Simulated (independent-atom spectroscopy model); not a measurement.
X-ray reflectivity of AlN / TiN / Si

Simulated: specular X-ray reflectivity by Parratt recursion with Névot-Croce roughness and Henke factors; no beam divergence or background; θ is the grazing angle of incidence, not 2θ. Photon energy 8047.8 eV; layers from the top.

```
layer  density (g/cm³)  thickness (nm)  roughness of its top (nm)
  AlN             3.08            7.67                       0.74
  TiN             4.47            4.81                       0.85
   Si             2.33       substrate                       0.39
```

(θ (°), log₁₀ R): (0.100, -0.01), (0.150, -0.01), (0.200, -0.02), (0.250, -0.20), (0.300, -0.54), (0.350, -1.09), (0.400, -2.06), (0.450, -2.99), (0.500, -2.17), (0.550, -2.02), (0.600, -2.11), (0.650, -2.37), (0.700, -2.81), (0.750, -3.62), (0.800, -4.47), (0.850, -3.64), (0.900, -3.45), (0.950, -3.53), (1.000, -3.86), (1.050, -4.62), (1.100, -5.27), (1.150, -4.30), (1.200, -4.01), (1.250, -3.96), (1.300, -4.09), (1.350, -4.38), (1.400, -4.91), (1.450, -5.54), (1.500, -5.11), (1.550, -4.82), (1.600, -4.76), (1.650, -4.87), (1.700, -5.16), (1.750, -5.67), (1.800, -6.13), (1.850, -5.76), (1.900, -5.50), (1.950, -5.45), (2.000, -5.54), (2.050, -5.76), (2.100, -6.04), (2.150, -6.17), (2.200, -6.08), (2.250, -5.99), (2.300, -5.98), (2.350, -6.07), (2.400, -6.24), (2.450, -6.43), (2.500, -6.55), (2.550, -6.56), (2.600, -6.54), (2.650, -6.57), (2.700, -6.64), (2.750, -6.76), (2.800, -6.88), (2.850, -6.97), (2.900, -7.01), (2.950, -7.04), (3.000, -7.08), (3.050, -7.15)

The reflectivity stays below one half from 0.3° on. Away from its ends the grid shows 6 minima deeper than 0.02 in log₁₀ R, and log₁₀ R is -7.2 at 3.05°.
